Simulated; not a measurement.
Mn:
```cif
data_Mn
_chemical_formula_sum 'Mn1'
_space_group_name_H-M_alt 'P 1'
_space_group_IT_number 1
_cell_length_a 2.35925
_cell_length_b 2.35925
_cell_length_c 2.35925
_cell_angle_alpha 109.471
_cell_angle_beta 109.471
_cell_angle_gamma 109.471
loop_
_space_group_symop_operation_xyz
  'x, y, z'
loop_
_atom_site_label
_atom_site_type_symbol
_atom_site_fract_x
_atom_site_fract_y
_atom_site_fract_z
_atom_site_occupancy
Mn1 Mn 0.00000 0.00000 0.00000 1
```

Relaxed with DFT-LDA with PAW potentials. Indices refer to the conventional cell of Im-3m, a = b = c = 2.724 Å, α = β = γ = 90.00°.

Q: Simulate the powder diffraction pattern (Fe Kα, λ = 1.93735 Å; lines above 1 %) up to 2θ = 90°.

A: Simulated powder pattern, Fe Kα, λ = 1.93735 Å (kinematic, ideal powder, no thermal factors, no anomalous dispersion; the 30 strongest lines at most, above 1 %, up to 2θ = 90°):

| 2θ (°) | d (Å) | I/Imax (%) | hkl |
|---|---|---|---|
| 60.38 | 1.926 | 100 | (110) |

This is a known high-temperature phase of the composition, computed here at zero pressure and temperature. The LDA relaxation kept the symmetry of its start; whether a distortion lowers the energy is not shown. The workflow began spin-polarised and lost its moments. The cell computed holds one magnetic atom, so no antiferromagnetic order was within reach. The volume moved by -31 % from the start of the relaxation. The volume fell by over 15 % from the filed cell, which may lack light atoms or belong to other conditions.

Potentials: the later of the program's two PAW sets.
